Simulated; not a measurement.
Relaxed ZrSe$_{2}$ (CdI2 type):

```
CELL_PARAMETERS angstrom
      3.73508     0.00000     0.00000
     -1.86754     3.23468     0.00000
      0.00000     0.00000     6.03154
ATOMIC_POSITIONS crystal
  Zr 0.00000 0.00000 0.00000
  Se 0.33333 0.66667 0.26507
  Se 0.66667 0.33333 0.73493
```

In this cell atom 3 (Se, nearest neighbour Zr at 2.684 Å; its periodic images, 3.7 Å or more away, move with it) is moved by s along Cartesian [110], unit vector (0.707, 0.707, 0.000); all other atoms and the cell stay fixed.

Computed with PBE-D3(BJ) (plane waves to 420 eV, PAW, scalar-relativistic). k mesh 12×12×6 (Γ-centred), Fermi-Dirac smearing 0.05 eV. E stands for the smeared free energy. With partly filled bands, energies and forces of such displacements shift with the k mesh and the smearing. F⊥ is the part of the force across the line. At this level the bands of ZrSe2 touch or barely overlap; measurements give the solid a gap. ZrSe2 is run without spin polarisation. ZrSe2 was relaxed with its symmetry unable to fall. ΔE is measured from the undisplaced structure.

What ΔE (eV/cell) and |F⊥| (eV/Å) does the calculation give at s (Å) = -0.432, -0.324, -0.216, -0.108, 0.216, 0.432?


```json
[
 {"s (Å)": "-0.432", "ΔE (eV/cell)": "0.450", "|F⊥| (eV/Å)": "1.753"},
 {"s (Å)": "-0.324", "ΔE (eV/cell)": "0.234", "|F⊥| (eV/Å)": "0.933"},
 {"s (Å)": "-0.216", "ΔE (eV/cell)": "0.096", "|F⊥| (eV/Å)": "0.392"},
 {"s (Å)": "-0.108", "ΔE (eV/cell)": "0.022", "|F⊥| (eV/Å)": "0.092"},
 {"s (Å)": "0.216", "ΔE (eV/cell)": "0.076", "|F⊥| (eV/Å)": "0.313"},
 {"s (Å)": "0.432", "ΔE (eV/cell)": "0.280", "|F⊥| (eV/Å)": "1.126"}
]
```

(For displaced atoms, the force is minus the slope of the energy, and its curvature is a force constant, which sets phonon frequencies.)
